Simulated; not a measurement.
BaSi$_{2}$:
Space group P-3m1 (No. 164); a = 4.0349 Å, b = 4.0349 Å, c = 5.2031 Å, α = 90.00°, β = 90.00°, γ = 120.00°

| atom | site | symmetry | x | y | z |
|---|---|---|---|---|---|
| Ba | 1a | -3m. | 0.0000 | 0.0000 | 0.0000 |
| Si | 2d | 3m. | 0.3333 | 0.6667 | 0.4402 |

Relaxed with PBEsol.

Question: Decompose the optical modes at the zone centre into irreducible representations, and say which are infrared and Raman allowed.

Answer: Point group -3m: Γ_opt = A1g + A2u + Eg + Eu. Infrared: A2u, Eu. Raman: A1g, Eg.

Question: Assign frequencies (DFPT, plane-wave PAW PBEsol).

Answer: Eu 145, A2u 172, A1g 196, Eg 415 cm⁻¹.

The workflow started from a Materials Project entry (that database holds measured and hypothetical structures alike); the Crystallography Open Database copy checked does not list it. COD files the formula under space group No. 62, 191, so this cell is another polymorph or a model. Whether it is the stable phase at ambient conditions was not checked. The PBEsol relaxation kept the symmetry of its start; of distortions, only those at the zone centre were tested. As this level gives no gap, phonon frequencies hold no LO–TO term and depend on the k-mesh and smearing (Fermi–Dirac, 0.1 eV here). Spin–orbit coupling is left out wherever it is not named.

Potentials: the later of the program's two PAW sets.
